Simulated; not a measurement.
input.yaml:

```yaml
crystal:
  lattice:
    - [4.0457937107, 0.0, 0.0]
    - [-2.0228968554, 3.503760132, 0.0]
    - [0.0, 0.0, 10.6188982509]
  atoms:
    - { symbol: Th, position: [0.6666666667, 0.3333333333, -0.0394347463] }
    - { symbol: Th, position: [0.3333333333, 0.6666666667, 0.4605652537] }
    - { symbol: Te, position: [0.6666666667, 0.3333333333, 0.6646347463] }
    - { symbol: Te, position: [0.3333333333, 0.6666666667, 0.1646347463] }
basis:
  ecutwfc: 420
  ecutrho_ratio: 4
kpoints:
  mp_grid: { grid: [10, 10, 4] }
hamiltonian:
  xc: pbesol
scf:
  occupations: { method: gaussian, width: 0.05 }
output:
  forces: true
  stress: true
  eigenvalues: true
relax:
  f_tol: 0.01
  max_steps: 40
  cell: { stress_tol: 0.1, fix: [volume] }
```

The start was a prototype's sites filled with these elements. The Crystallography Open Database lists the compound in space group Pm-3m, so this is a trial structure.

What will the run give?

Energy lowered by 0.6 meV/atom, pressure -4.0 GPa, gap on the mesh zero (metallic) (PBEsol, scalar-relativistic).

What the program printed, in part:

```
Pseudopotentials: kind: paw
Pseudopotential: Th, paw, valence charge 12, recommended cutoff 420 eV (normal), Th.paw
Pseudopotential: Te, paw, valence charge 16, recommended cutoff 420 eV (normal), Te.paw
Crystal: 4 atoms, lattice volume = 150.528 Å³
Basis set: ecut = 420 eV, 2927 PW (Γ), exchange–correlation on 60×60×144 points (8 copies of the dense FFT grid, shifted against one another)
Bands: 34, of which v1, the nominal top of the filled ones, is band 28 counted from 1 (27 counted from 0)
Symmetry: 12 space group operations
Space group: P63mc (ITA 186), of the structure as read, at distance tolerance 5.3e-5 Å
k-points: 42 of 400 (time reversal used)
Initial density: superposition of atomic densities (neutral atoms: chi_scale 0, normalization atom), corrected by the library's trained network
Initial wavefunctions: pseudopotential atomic-orbital guess
Functional: x = pbesol(κ = 0.804, μ = 0.12346), c = pbesol(β = 0.046)
```

```
SCF iter   1: F=—  HF=-39917.304387 eV  |F-HF|=—  |Δ(HF+E_count)|=         —  Δρ=6.05e-3  dr2=3.88e-2
SCF iter   2: F=—  HF=-39917.306171 eV  |F-HF|=—  |Δ(HF+E_count)|=   1.78e-3  Δρ=3.51e-3  dr2=1.25e-2
SCF iter   3: F=—  HF=-39917.308628 eV  |F-HF|=—  |Δ(HF+E_count)|=   2.46e-3  Δρ=5.81e-4  dr2=5.45e-4
SCF iter   4: F=—  HF=-39917.308475 eV  |F-HF|=—  |Δ(HF+E_count)|=   1.53e-4  Δρ=2.70e-4  dr2=1.83e-4
SCF iter   5: F=—  HF=-39917.308452 eV  |F-HF|=—  |Δ(HF+E_count)|=   2.23e-5  Δρ=8.75e-5  dr2=2.02e-5
SCF iter   6: F=—  HF=-39917.308446 eV  |F-HF|=—  |Δ(HF+E_count)|=   5.97e-6  Δρ=3.08e-5  dr2=2.66e-6
SCF iter   7: F=—  HF=-39917.308447 eV  |F-HF|=—  |Δ(HF+E_count)|=   1.89e-7  Δρ=7.09e-6  dr2=1.29e-7
SCF iter   8: F=-39917.308447 eV  HF=-39917.308447 eV  |F-HF|=5.75e-10  |Δ(HF+E_count)|=   3.03e-8  Δρ=1.81e-6  dr2=6.04e-9
SCF 1 converged in 8 iterations: F = -39917.308447 eV  dr2 = 6.04e-9
relax step   1: F+E_penalty+E_count = -39917.30844665 eV  Δ(F+E_penalty+E_count) = +0.000e0 eV  max|allowed force component| = 7.611e-2 eV/Å  Δτ_max = 0.0000 Å  P = -4.219 GPa  Ω = 150.528 Å³  fix = [volume]  reactions: volume -4.219 GPa  (8 SCF iters, dr2 threshold 1.00e-7 eV, accepted)
...
SCF 2 converged in 5 iterations: F = -39917.309862 eV  dr2 = 1.16e-7
SCF 3 converged in 4 iterations: F = -39917.310840 eV  dr2 = 2.04e-7
...
SCF iter   3: F=—  HF=-39917.310841 eV  |F-HF|=—  |Δ(HF+E_count)|=   7.90e-7  Δρ=2.04e-6  dr2=1.46e-8
SCF iter   4: F=—  HF=-39917.310841 eV  |F-HF|=—  |Δ(HF+E_count)|=   1.06e-8  Δρ=2.10e-6  dr2=1.01e-9
SCF iter   5: F=-39917.310841 eV  HF=-39917.310841 eV  |F-HF|=7.28e-12  |Δ(HF+E_count)|=   8.43e-9  Δρ=1.52e-7  dr2=5.99e-11
SCF 4 converged in 5 iterations: F = -39917.310841 eV  dr2 = 5.99e-11
```

```
SCF converged after 5 iterations
Free energy (F): -39917.310841 eV
E sigma→0 (E₀):  -39917.306963 eV
Entropy (-TS):   -0.007756 eV (-1.939 meV/atom)
Fermi energy:    10.432500 eV
--- Per-component energies (eV) ---
  E_band       = -610.693920
  E_kinetic    = 805.669004
  E_local      = -3764.694393  (includes V_loc(G=0)·N_el)
  E_nonlocal   = -297.715631
  E_hartree    = 2031.377296
  E_xc         = -1015.941854
  E_vxc        = -560.435237  (∫ρ·V_xc dr)
  E_paw        = -32917.057786  (= ΣΔE_a)
  E_vpaw       = -856.271963  (= ΣTr[D̂ρ^β])
  E_aug_tail   = -0.000337  (compensation charges beyond the density's cutoff)
  E_ewald      = -4759.963672
  E_core_change = 1.024288  (= ΣΔE_core)
  E_smearing   = -0.007756  (= −TS)
--- Forces (eV/Å), atoms counted from 1 ---
  atom   1  Th     0.00000000     0.00000000    -0.00627860
  atom   2  Th     0.00000000     0.00000000    -0.00627860
  atom   3  Te     0.00000000     0.00000000     0.00627708
  atom   4  Te     0.00000000     0.00000000     0.00627708
--- Stress (GPa, compression-positive) ---
       -3.945036       0.000000       0.000000
        0.000000      -3.945036       0.000000
        0.000000       0.000000      -3.966973
  P = ⅓ Tr σ = -3.9523 GPa (-39.523 kbar)
--- Relaxed structure (3 steps of the walk, 3 accepted, 1 SCFs on fresh bases) ---
  F+E_penalty+E_count = -39917.31084122 eV   max|allowed force component| = 6.278e-3 eV/Å   (the final SCF, on the basis selected at the relaxed cell)
  cell:  # Å, volume = 150.5281 Å³
    - [4.05653, 0.00000, 0.00000]
    - [-2.02827, 3.51306, 0.00000]
    - [0.00000, 0.00000, 10.56276]
  atoms:
    - { symbol: Th, position: [0.66667, 0.33333, -0.03888] }
    - { symbol: Th, position: [0.33333, 0.66667, 0.46112] }
    - { symbol: Te, position: [0.66667, 0.33333, 0.66408] }
    - { symbol: Te, position: [0.33333, 0.66667, 0.16408] }
```

It took roughly 70 core-seconds on a shared host.

For elements this heavy, spin–orbit coupling would shift levels and gaps; it isn't included here.
